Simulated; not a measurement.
LiZnPS4 (space group I-4)

```xyz
7
Lattice="-2.8647 2.8647 4.4385 2.8647 -2.8647 4.4385 2.8647 2.8647 -4.4385" Properties=species:S:1:pos:R:3 pbc="T T T"
Li     0.0000     0.0000     4.4385
Zn     0.0000     0.0000     0.0000
P      2.8647     0.0000     2.2192
S      1.3014     1.6436     5.6390
S      1.6436    -1.3014     3.2380
S      1.5633     1.2211     1.2005
S      1.2211     4.1661    -1.2005
```

This relaxed cell (volume V₀) is scaled evenly in all directions, its shape held. The atoms relax within the cell's symmetry.

Level of theory: PBEsol (plane waves to 420 eV, PAW, scalar-relativistic). k mesh 8×8×8 (Γ-centred), Fermi-Dirac smearing 0.05 eV. The energy includes the smearing's −TS. Stress and pressure are positive under compression. With the shape held, the modulus is that of even scaling; a crystal free to change shape is softer. LiZnPS4 was relaxed with its symmetry unable to fall. ΔE is measured from the relaxed starting cell.

| V (Å³/atom) | ΔE (meV/atom) |
|---|---|
| 17.484 | 70.3 |
| 18.317 | 36.5 |
| 19.149 | 15.1 |
| 19.982 | 3.5 |
| 20.814 | 0.0 |
| 21.647 | 3.1 |
| 22.479 | withheld |
| 23.312 | 25.0 |
| 24.145 | 41.9 |

### Question
Fit a third-order Birch-Murnaghan form (E₀, V₀, B₀, B₀′ free) to the given rows and predict ΔE at V = 22.479.

### Answer
Least squares on the 8 given rows: ΔE = E₀ + (9V₀B₀/16)·y²·[2 + (B₀′ − 4)y], y = (V₀/V)^(2/3) − 1, with V₀ = 20.806 Å³/atom, B₀ = 32.01 GPa (160.2 GPa = 1 eV/Å³; the term in eV is multiplied by 1000), B₀′ = 3.90, E₀ = -0.02 meV/atom; root-mean-square residual 0.04 meV/atom. At 22.479 the fit gives 11.8 meV/atom; the calculation gives 11.8 meV/atom, the same to the digits shown. For the pressure the fit gives -2.13 GPa against the computed -2.13 GPa.

(Under strain, the slope of the energy per volume gives the stress and its curvature an elastic modulus.)
